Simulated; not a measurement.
Relaxed Ta$_{2}$O$_{5}$ (space group C2):

```
Ta2O5
1.0
    5.80835    -4.97818     0.00000
    2.90417     2.48909     0.00000
   -2.54075     0.00000     5.09676
Ta O
4 10
Direct
  0.11683   0.15029   0.29080
  0.61683   0.15029   0.29080
  0.42486   0.76635   0.70920
  0.92486   0.76635   0.70920
  0.31572   0.23082   0.65453
  0.81572   0.23082   0.65453
  0.38459   0.36856   0.34547
  0.88459   0.36856   0.34547
  0.12338   0.10675   0.95252
  0.62338   0.10675   0.95252
  0.44663   0.75325   0.04748
  0.94663   0.75325   0.04748
  0.13351   0.73299   0.50000
  0.63351   0.73299   0.50000
```

The atoms are displaced by Q × the pattern below (from a DFPT mode at V = (0.5, 0.0, 0.0), largest move 1; Q in Å), at fixed cell. (q is in reciprocal vectors of the primitive cell; the cell shown is doubled to hold the pattern.)

```tsv
atom	x	y	z
Ta1	0.136	-0.024	-0.001
Ta2	-0.136	0.024	0.001
Ta3	-0.081	-0.271	-0.020
Ta4	0.081	0.271	0.020
O5	0.205	-0.771	-0.308
O6	-0.205	0.771	0.308
O7	0.289	0.303	-0.168
O8	-0.289	-0.303	0.168
O9	0.231	0.966	0.073
O10	-0.231	-0.966	-0.073
O11	-0.376	0.596	-0.197
O12	0.376	-0.596	0.197
O13	-0.588	0.024	0.809
O14	0.588	-0.024	-0.809
```

Calculation: LDA (plane waves to 420 eV, PAW, scalar-relativistic). k mesh 5×9×7 (Γ-centred), Fermi-Dirac smearing 0.05 eV. The energy includes the smearing's −TS. Spin-orbit coupling is left out, though Ta is heavy. Ta2O5 is run without spin polarisation. Ta2O5 was relaxed with its symmetry unable to fall. This structure of Ta2O5 comes from the Materials Project and wasn't matched to a measured cell, so whether it has been observed is unchecked. ΔE is measured from the undisplaced structure.

```
Q (Å)   ΔE (meV/cell)
------  -------------
-0.275           65.5
-0.229           17.3
-0.183           -4.3
-0.138           -9.4
-0.092           -6.4
-0.046           -2.0
0.000             0.0
0.046            -2.0
0.092            -6.4
0.138            -9.4
0.183            -4.3
0.229            17.3
0.275            65.5
```

Is this a single well or a double well?

A double well: the undisplaced structure is a maximum between two minima.

By a smooth curve through the points, how far does the most displaced atom move to reach the deepest minimum?

0.139 Å from zero.

By a smooth curve, how deep is the well, measured from the undisplaced structure?

9.4 meV/cell, cell held fixed.

What harmonic wavenumber does the curvature at Q = 0 give?

About 60i cm⁻¹. By second differences, E″ = -1.97 eV/Å², M = Σ mᵢ|uᵢ|² = 146.7 u, ν̃ = 521.5·√(|E″|/M), imaginary since E″ < 0.

(For displaced atoms, the force is minus the slope of the energy, and its curvature is a force constant, which sets phonon frequencies.)
